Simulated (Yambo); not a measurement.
Yambo run on AlH3 (space group R-3c, No. 167). The wavefunctions are norm-conserving PBEsol (Quantum ESPRESSO, 72 Ry, scalar-relativistic) ones on a 4×4×4 mesh (6 occupied bands); a = 4.6597 Å, b = 4.6597 Å, c = 4.6597 Å, α = 56.45°, β = 56.45°, γ = 56.45°.

Yambo input:

```
gw0
dyson
el_el_corr
HF_and_locXC
ppa
em1d
EXXRLvcs= 72 Ry
VXCRLvcs= 288 Ry
Chimod= "HARTREE"
% BndsRnXp
 1 | 143 |
%
NGsBlkXp= 10 Ry
% LongDrXp
 1.0 | 1.0 | 1.0 |
%
PPAPntXp= 27.2114 eV
% GbndRnge
 1 | 143 |
%
GTermKind= "BG"
DysSolver= "n"
ExtendOut
% QPkrange
 1 | 1 | 6 | 7 |
 4 | 4 | 6 | 6 |
%
```

k points by index: 1 = Γ, 4 = (0, 0.25, 0.25).

Table of the .qp output:

```
#    K-point    Band    Eo [eV]    E [eV]    E-Eo [eV]    Vxc [eV]    Vnlxc [eV]    Sc|Eo [eV]    Sc|E [eV]    dSc/dw|Eo [eV]    Re(Z)    Im(Z)
#
    1    6    -0.038541    -1.240079    -1.201538    -11.80786    -14.96630    1.642780    1.956897    -7.113103    0.792766    -0.001536
    1    7    2.354464    3.048600    0.694135    -9.578412    -5.398498    -3.327502    -3.485779    -6.203721    0.814342    -0.001364
    4    6    0.000000    -1.162506    -1.162506    -11.59183    -14.61890    1.563387    1.864571    -7.049219    0.794244    -0.001527
```
(The two width columns are left out.) Convergence of these settings isn't established.

Geometry of the Materials Project entry, not relaxed at this level.
